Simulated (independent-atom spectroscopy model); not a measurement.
Calculated thin-foil intensities (RBEB ionisation, xraylib yields and rates) for an ideal detector. Only a fixed set of main lines is modelled (Kα, Kβ; from Sc Lℓ, Lη, Lα, Lβ1-4,6,15, Lγ1-3; from Gd Mα and Mβ, which are rough), and Siegbahn partners within 80 eV are merged at their weighted mean. Lines under 0.5 % are left out. Conditions: 200 keV beam, spectrum up to 20 keV.

Q: Which composition gives this spectrum?

```csv
energy (keV),relative intensity
0.811,6.2
0.831,1.5
0.929,100.0
0.949,25.7
1.022,5.1
1.348,55.1
1.388,19.5
1.740,86.3
1.836,2.4
5.943,2.1
6.716,48.3
6.790,0.56
7.471,4.1
7.526,21.4
7.653,5.6
7.910,8.2
8.041,95.5
8.757,3.8
8.905,12.8
9.072,2.4
```

In this model the signal per atom, relative to the largest, is 0.908 for the peak at 0.929, 1.00 for the peak at 1.348, 0.784 for the peak at 1.740.

A. HoSiCu
B. Ho₃Si₄Cu₄
C. HoSi₂Cu₂
D. Ho₂Si₄Cu

A: C. Assignments: 0.811 Cu Lℓ, 0.831 Cu Lη, 0.929 Cu Lα1,2, 0.949 Cu Lβ1, 1.022 Cu Lβ3,4, 1.348 Ho Mα1,2, 1.388 Ho Mβ, 1.740 Si Kα1,2, 1.836 Si Kβ1,3, 5.943 Ho Lℓ, 6.716 Ho Lα1,2, 6.790 Ho Lη, 7.471 Ho Lβ4, 7.526 Ho Lβ1, 7.653 Ho Lβ3, 7.910 Ho Lβ2,15, 8.041 Cu Kα1,2, 8.757 Ho Lγ1, 8.905 Cu Kβ1,3, 9.072 Ho Lγ2,3. Intensity over signal per atom gives Cu 100.0/0.908 ≈ 110, Ho 55.1/1.00 ≈ 55, Si 86.3/0.784 ≈ 110, in the ratio 2 : 1 : 2.
